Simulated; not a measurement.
# RaNi in the CsCl-type structure

Computed with an electronic-structure code (plane waves, PAW, 600 eV cutoff): r²SCAN, scalar-relativistic, collinear spin, 8×8×8 k-mesh, Gaussian smearing of 0.05 eV. The datasets are the program's generated set soft_2.

```yaml
crystal:
  lattice:
    - [3.94904, 0.00000, 0.00000]
    - [0.00000, 3.94904, 0.00000]
    - [0.00000, 0.00000, 3.94904]
  atoms:
    - { symbol: Ra, position: [0.00000, 0.00000, 0.00000] }
    - { symbol: Ni, position: [0.50000, 0.50000, 0.50000] }
```

This is a trial structure made by placing the elements on a prototype's sites, so it needn't be the stable form.

Magnetic state: ferromagnetic, site spin moments Ra -0.06; Ni 0.45 μB.

At this volume the pressure is -1.2 GPa; it isn't quite the equilibrium of this level of theory.

The electronic state has lower symmetry than the lattice and leaves a non-hydrostatic stress of up to 0.5 GPa in this cell.

Path: Γ–X–M–Γ–R–X | R–M, with Γ = (0.000, 0.000, 0.000), X = (0.000, 0.500, 0.000), M = (0.500, 0.500, 0.000), R = (0.500, 0.500, 0.500) in reciprocal vectors of the calculation's cell.

Question: Is it a metal or an insulator, and if it has a gap, where are the band edges on this path?

Answer: A metal: bands cross the Fermi level.

Levels between -3 and 5 eV from the Fermi level at the path's named points:
```tsv
point	spin	below E_F (eV)	above E_F (eV)
Γ	up	-2.11 -1.81 -1.19 -1.11 -1.11	1.84 1.91
Γ	down	-1.33 -1.24 -0.98 -0.77 -0.77	2.06 2.10
X	up	-1.75 -1.47 -1.20 -1.17 -1.09 -1.08 -0.69	2.02 3.03 3.05
X	down	-1.53 -1.23 -0.97 -0.83 -0.75 -0.73	0.09 1.89 2.96 2.99
M	up	-2.88 -1.59 -1.40 -1.33 -1.26 -0.94	2.50 2.59 2.60
M	down	-2.95 -1.36 -1.22 -1.01 -0.14	0.07 2.22 2.33 2.45
R	up	-1.40 -1.15 -1.07 -1.07 -0.99 -0.52 -0.52 -0.51	0.38
R	down	-0.95 -0.86 -0.86 -0.76 -0.74 -0.74 -0.13	0.07 0.47
```

For elements this heavy, spin–orbit coupling would shift levels and gaps; it isn't included here. The run wasn't fully tested for a lower electronic state. The order of the orbitals lowers the symmetry, along an axis that is one of several equivalent ones. Site moments are of spin, integrated over atomic spheres. No antiparallel order was tried.

The run behind this (2 atoms in its input, 3 SCF iterations) needed 42 s of wall time on 2 threads (processor not recorded). The program was a development build.
